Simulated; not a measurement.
Relaxed Ba2TaBiO6 (space group Fm-3m):

```yaml
crystal:
  lattice:
    - [0.00000, 4.24834, 4.24834]
    - [4.24834, 0.00000, 4.24834]
    - [4.24834, 4.24834, 0.00000]
  atoms:
    - { symbol: Ba, position: [0.25000, 0.25000, 0.25000] }
    - { symbol: Ba, position: [0.75000, 0.75000, 0.75000] }
    - { symbol: Ta, position: [0.50000, 0.50000, 0.50000] }
    - { symbol: Bi, position: [0.00000, 0.00000, 0.00000] }
    - { symbol: O, position: [0.26862, 0.73138, 0.73138] }
    - { symbol: O, position: [0.73138, 0.26862, 0.26862] }
    - { symbol: O, position: [0.73138, 0.26862, 0.73138] }
    - { symbol: O, position: [0.26862, 0.73138, 0.26862] }
    - { symbol: O, position: [0.73138, 0.73138, 0.26862] }
    - { symbol: O, position: [0.26862, 0.26862, 0.73138] }
```

The atoms are displaced by Q × the pattern below (from a DFPT mode at Γ, largest move 1; Q in Å), at fixed cell. It is one choice among 3 degenerate patterns.

```json
[
 {"atom": "O5", "x": "0.000", "y": "0.000", "z": "-1.000"},
 {"atom": "O6", "x": "0.000", "y": "0.000", "z": "-1.000"},
 {"atom": "O7", "x": "0.000", "y": "0.000", "z": "1.000"},
 {"atom": "O8", "x": "0.000", "y": "0.000", "z": "1.000"}
]
```

Atoms not listed stay in place.

All values below come from LDA (plane waves to 420 eV, PAW, scalar-relativistic). k mesh 7×7×7 (Γ-centred), Fermi-Dirac smearing 0.05 eV. E stands for the smeared free energy. Ba2TaBiO6 is run without spin polarisation. Ba2TaBiO6 was relaxed with its symmetry unable to fall, and this cubic structure is a saddle: other modes at Γ are imaginary (the largest 152i cm⁻¹), though the energy rises along the one scanned here. Spin-orbit coupling is left out, though Bi and Ta are heavy. This structure of Ba2TaBiO6 comes from the Materials Project and wasn't matched to a measured cell, so whether it has been observed is unchecked. The zero of ΔE is the undisplaced structure.

```
Q (Å)    ΔE (meV/cell)
-------  -------------
-0.1000           11.0
-0.0833       withheld
-0.0667            4.5
-0.0500            2.4
-0.0333            1.1
-0.0167            0.3
0.0000             0.0
0.0167             0.3
0.0333             1.1
0.0500             2.4
0.0667             4.5
0.0833        withheld
0.1000            11.0
```

Task: Fit an even polynomial form (powers 2, 4) to the given rows and predict ΔE at Q = 0.0833.

Result: Least squares on the 11 given rows: ΔE = (936.0)·Q² + (16410)·Q⁴, in meV/cell with Q in Å; root-mean-square residual 0.03 meV/cell. At 0.0833 the fit gives 7.3 meV/cell; the calculation gives 7.3 meV/cell, the same to the digits shown. The quadratic term alone would give 6.5 meV/cell.

(A displaced cell: forces are minus the slopes of the energy, force constants its curvatures, and phonons follow from these.)
